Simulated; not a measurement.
A generated cell, not matched to a known phase here, of Be4SeS3: I-42m (No. 121), tI16; a = b = 4.9107 Å, c = 9.8155 Å, α = β = γ = 90.00°; Se 2b (0.000, 0.000, 0.500); S 2a (0.000, 0.000, 0.000); S 4d (0.000, 0.500, 0.250); Be 8i (0.259, 0.259, 0.372). The numbers are results of PBEsol (plane waves to 420 eV, PAW, scalar-relativistic), not measurements. Element references, the lowest calculated here: Se (P3₁21), Be (P6₃/mmc), S (Fddd).

Total energies (eV/atom, σ → 0; comparable only within this code, potentials and settings):

| phase | E (eV/atom) |
|---|---|
| Be4SeS3 (I-42m) | -1056.053 |
| Se (P3₁21) | -5424.207 |
| Be (P6₃/mmc) | -90.351 |
| S (Fddd) | -884.892 |
| BeSe (F-43m) | -2758.081 |

**Question.** What is the formation energy of this I-42m form of Be4SeS3 from the elements?

**Answer.** E_f = -1056.053 − [4 × (-90.351) + 1 × (-5424.207) + 3 × (-884.892)] / 8 = -1.02 eV/atom (-8.1 eV per formula unit).

A lower structure of this composition may exist.

Static energies, no anion corrections, no zero-point energy. Values are rounded to 0.01 eV/atom. Not shown to be the ambient phase of their composition (a lower form may be missing, and a cell relaxed within its start's symmetry can be a saddle point): Be4SeS3 (I-42m). The compounds carry no spin polarisation.
